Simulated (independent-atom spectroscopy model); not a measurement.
# Electron backscattering and penetration of CuH₄I₂O₈

Material: CuH₄I₂O₈, density 4.14 g/cm³ (from a DFT-relaxed cell). Simulated by single-scattering Monte Carlo in a thick homogeneous target (6000 tracks per energy, so values carry statistical noise): Dirac partial-wave elastic cross sections of free atoms and continuous slowing down by the Joy-Luo formula, without straggling or secondary electrons. Tracks are followed down to 3 % of the beam energy or 100 eV, whichever is larger.

Beam tilt 45° from the normal.

```
beam (keV)  backscatter coefficient  mean exit energy / beam energy  depth holding 99 % of tracks (nm)  median deposition depth (nm)  radius holding 90 % of exits (nm)
         5                     0.39                            0.71                                220                            59                                130
        20                     0.41                            0.74                               2100                           590                               1200
        30                     0.42                            0.74                               4000                          1200                               2400
```

Run: 1.6 s of CPU time on 1 thread of Intel(R) Xeon(R) Processor @ 2.60GHz (shared host), peak memory 0.87 GiB.
